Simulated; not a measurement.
In DFT-PBE with PAW potentials, SiO2 in the tetragonal phase (P4_12_12; Si on 4a, O on 8b) relaxes to a = 5.082 Å, c = 7.096 Å. Si has 4 nearest neighbours from 1.63 Å (tetrahedral); O has 2 nearest neighbours from 1.63 Å (bent). Against the elements it lies at -2.77 eV/atom, with no fitted shifts.

The Kohn–Sham gap is 5.52 eV (direct). The valence maximum lies at Γ and the conduction minimum at Γ. The electron mass is 0.54 mₑ (isotropic). The hole mass is 1.6, 1.9, 1.9 mₑ (principal values).

The bulk modulus is 15.7 GPa.

The PBE relaxation kept the symmetry of its start. The references are the lowest solids computed at this level, not always the standard phases (solids in place of the gases).

Potentials: the earlier of the program's two PAW sets.
